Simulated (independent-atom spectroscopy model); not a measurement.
**Ion backscattering of Nb₃SiSnMo₃**

Material: Nb₃SiSnMo₃, density 8.783 g/cm³ (from a DFT-relaxed cell). Simulated ion backscattering from a thin film (Rutherford cross sections with L'Ecuyer screening, mean atomic weights, no energy loss or resonances); ideal resolution, and atoms about as light as the ion give no peak.

Conditions: 2 MeV ⁴He ions, scattering angle 165°.

```
energy (keV)  assignment  relative intensity  kinematic factor  cross section (b/sr)
        1138          Si                 3.6            0.5688                 0.252
        1688          Nb                95.3            0.8441                  2.23
        1697          Mo               100.0            0.8486                  2.34
        1752          Sn                47.2            0.8758                  3.31
```
